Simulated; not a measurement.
Monolayer Mo₂CCl₂ (M2XT2 MXene (hcp sites)-type, P-3m1 in the vacuum cell, 5 atoms) is relaxed with r²SCAN+D4 (plane waves, PAW). What in-plane lattice and thickness result?

a = 3.110 Å; 6.02 Å between the outermost nuclei.

Electronic character: metallic. Work function: 4.82 eV. Gap with spin–orbit coupling: none. Highest zone-centre frequency: 72.5 meV. Dynamical stability at Γ: no clearly imaginary mode. Bader charges: Cl -0.57, Mo +1.28, C -1.42 e.

The layer was typed in or built on a layer type; whether it exists free-standing was not checked. The r²SCAN+D4 relaxation kept the symmetry of its start. No spin polarisation was allowed. Spin–orbit coupling is left out wherever it is not named.

Potentials: the later of the program's two PAW sets.
